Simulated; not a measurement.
# Property card for FeBiO₃

FeBiO$_{3}$:
```
CELL_PARAMETERS angstrom
      2.82276     1.62972     4.57265
     -2.82276     1.62972     4.57265
      0.00000    -3.25944     4.57265
ATOMIC_POSITIONS crystal
  Bi 0.27561 0.27561 0.27561
  Bi 0.72439 0.72439 0.72439
  Fe 0.00000 0.00000 0.00000
  Fe 0.50000 0.50000 0.50000
  O  0.82678 0.67077 0.27651
  O  0.27651 0.82678 0.67077
  O  0.67077 0.27651 0.82678
  O  0.17322 0.32923 0.72349
  O  0.72349 0.17322 0.32923
  O  0.32923 0.72349 0.17322
```
The run is spin-polarised; directions of the spins, atom by atom: 0 0 ↑ ↓ 0 0 0 0 0 0.

Space group R-3 (No. 148); conventional cell a = b = 5.646 Å, c = 13.718 Å, α = β = 90.00°, γ = 120.00°.

Method: plane-wave PAW PBE. Structure relaxed to zero pressure with the same functional. Other levels are named where they apply.

### Cell and energy

Volume per atom: 12.62 Å³
Density: 8.23 g/cm³
Formation energy from the elements (no fitted shifts): -1.14 eV/atom

### Electronic structure

* **Band gap**: 0.44 eV (indirect)
* **Valence-band maximum**: at L
* **Conduction-band minimum**: at T
* **Smallest direct gap on the standard path**: 0.50 eV
* **Electron effective mass**: 1.7, 1.7, 1.9 mₑ (principal values)
* **Hole effective mass**: 0.31, 0.93, 1.7 mₑ (principal values)

### Magnetism

* **Magnetic order**: antiferromagnetic
* **Net moment**: 0.00 μB per atom

The start of the workflow was typed in or built on a structure type; neither database checked (COD, Materials Project) lists it. It is not the phase usual at ambient conditions (space group No. 161). The cell was relaxed with PBE under the symmetry of its start, as lowered by the spin order; its stability against distortions is not shown here. Spin order of the final state: antiferromagnetic, chosen from 3 collinear starts compared on coarse meshes (ties went to the first, and starts can fall back to one state), not a proven ground state. The volume moved by 16 % from the start of the relaxation. No Hubbard U is applied. Point labels and valley counts follow the cell and symmetry of the run, lower than the named group. The references are the lowest solids computed at this level, not always the standard phases (solids in place of the gases). Spin–orbit coupling is left out wherever it is not named.

Potentials: the earlier of the program's two PAW sets.
